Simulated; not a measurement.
Consider the following.

SbPd:
```yaml
crystal:
  lattice:
    - [3.35728, 0.00000, 0.00000]
    - [0.00000, 3.35728, 0.00000]
    - [0.00000, 0.00000, 3.35728]
  atoms:
    - { symbol: Pd, position: [0.00000, 0.00000, 0.00000] }
    - { symbol: Sb, position: [0.50000, 0.50000, 0.50000] }
```

This is the PBEsol-relaxed structure.

### Question
All from the unnamed program at the PBEsol level (PAW), unless another level is named. Predict the electronic character.

### Answer
metallic (no gap).

### Question
What about the formation energy from the elements (no fitted shifts)?

### Answer
-0.28 eV/atom.

### Question
And the density of states at the Fermi level?

### Answer
0.44 states/eV per atom (mean over ±0.08 eV).

### Question
Next, the gap with spin–orbit coupling?

### Answer
none (metallic).

Space group Pm-3m (CsCl type). A made-up cell: these elements were put on the sites of a structure type; neither database checked (COD, Materials Project) lists it. COD files the formula under space group No. 194. Its standing as an ambient phase is unchecked. Symmetry was held in the PBEsol relaxation; its stability against distortions is not shown here. No spin polarisation was allowed. The references are the lowest solids computed at this level, not always the standard phases. Scalar-relativistic: spin–orbit coupling is off unless named, which matters more the heavier the elements.

Potentials: the earlier of the program's two PAW sets. The files were generated under PBE; for other functionals the program regenerates the frozen cores, and for LDA and PBEsol the local potential too.
